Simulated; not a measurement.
# AgClO4: computed DOS

```yaml
crystal:
  lattice:
    - [-2.48800, 2.48800, 3.37300]
    - [2.48800, -2.48800, 3.37300]
    - [2.48800, 2.48800, -3.37300]
  atoms:
    - { symbol: Ag, position: [0.50000, 0.50000, 0.00000] }
    - { symbol: Cl, position: [0.00000, 0.00000, 0.00000] }
    - { symbol: O, position: [0.29120, 0.29120, 0.33060] }
    - { symbol: O, position: [0.70880, 0.03940, 0.00000] }
    - { symbol: O, position: [0.96060, 0.96060, 0.66940] }
    - { symbol: O, position: [0.03940, 0.70880, 0.00000] }
```

The cell is COD entry 9008281, as deposited and not checked against the literature; nothing was relaxed.

The calculation used an electronic-structure code, DFT, LDA, all-electron LAPW, scalar-relativistic.

Numerical set-up: a Γ-centred 7×7×7 k mesh, Fermi–Dirac smearing of 0.02 eV, basis error target 1 meV/atom, no spin polarisation.

States per eV and cell, averaged over 0.6 eV, from -8.9 to 5.9 eV, with energies (bin centres) from the valence-band top; empty bins are left out. The partial columns, the largest 4 alone, are projections on Löwdin-orthogonalised atomic shells (those that the program's projection atoms carry: the occupied ones and, for some elements, an empty d or f shell; other empty shells have no column), summed over atoms of an element. Weights on diffuse s and p shells depend on that basis and aren't pure angular character.

```json
{"E (eV)": "-8.7", "total": "0.03", "O 2p": "0.01", "Ag 4d": "0.00", "O 2s": "0.01", "Ag 5s": "0.00"}
{"E (eV)": "-8.1", "total": "9.90", "O 2p": "4.96", "Ag 4d": "0.11", "O 2s": "2.71", "Ag 5s": "0.09"}
{"E (eV)": "-7.5", "total": "0.07", "O 2p": "0.04", "Ag 4d": "0.00", "O 2s": "0.02", "Ag 5s": "0.00"}
{"E (eV)": "-5.1", "total": "2.11", "O 2p": "1.79", "Ag 4d": "0.06", "O 2s": "0.01", "Ag 5s": "0.13"}
{"E (eV)": "-4.5", "total": "5.91", "O 2p": "5.19", "Ag 4d": "0.26", "O 2s": "0.03", "Ag 5s": "0.09"}
{"E (eV)": "-3.9", "total": "8.48", "O 2p": "7.49", "Ag 4d": "0.43", "O 2s": "0.04", "Ag 5s": "0.02"}
{"E (eV)": "-3.3", "total": "0.17", "O 2p": "0.15", "Ag 4d": "0.00", "O 2s": "0.00", "Ag 5s": "0.00"}
{"E (eV)": "-2.1", "total": "6.57", "O 2p": "4.59", "Ag 4d": "1.87", "O 2s": "0.02", "Ag 5s": "0.03"}
{"E (eV)": "-1.5", "total": "3.58", "O 2p": "2.45", "Ag 4d": "1.10", "O 2s": "0.01", "Ag 5s": "0.00"}
{"E (eV)": "-0.9", "total": "12.99", "O 2p": "2.36", "Ag 4d": "10.43", "O 2s": "0.09", "Ag 5s": "0.01"}
{"E (eV)": "-0.3", "total": "3.52", "O 2p": "1.16", "Ag 4d": "2.29", "O 2s": "0.02", "Ag 5s": "0.01"}
{"E (eV)": "2.7", "total": "0.05", "O 2p": "0.00", "Ag 4d": "0.00", "O 2s": "0.01", "Ag 5s": "0.04"}
{"E (eV)": "3.3", "total": "0.28", "O 2p": "0.02", "Ag 4d": "0.00", "O 2s": "0.04", "Ag 5s": "0.20"}
{"E (eV)": "3.9", "total": "1.28", "O 2p": "0.12", "Ag 4d": "0.00", "O 2s": "0.11", "Ag 5s": "0.93"}
{"E (eV)": "4.5", "total": "1.56", "O 2p": "0.18", "Ag 4d": "0.00", "O 2s": "0.07", "Ag 5s": "1.17"}
{"E (eV)": "5.1", "total": "0.17", "O 2p": "0.02", "Ag 4d": "0.00", "O 2s": "0.00", "Ag 5s": "0.13"}
{"E (eV)": "5.7", "total": "0.06", "O 2p": "0.02", "Ag 4d": "0.00", "O 2s": "0.00", "Ag 5s": "0.00"}
```

(1) Which of the resolved shells contributes most in the top eV of the valence band?

(2) Where is the centre of the filled Ag 4d states between -13 eV and the top of the filled states?

Answers

(1) Ag 4d, with 69 % of all states there; O 2p follows with 29 %.

(2) -1.23 eV from the valence-band top.

The run behind this (6 atoms in its input) took 2.2 min (wall time) on 2 threads of Intel Xeon 6975P-C (Granite Rapids), with a peak memory of 1.2 GiB. The command was `dft run input.yaml --threads 2 --pin off --max-ram 5120MiB --backend cpu --events-out ev --progress --plain --runs-dir out`. The host was shared, and the program was a development build.
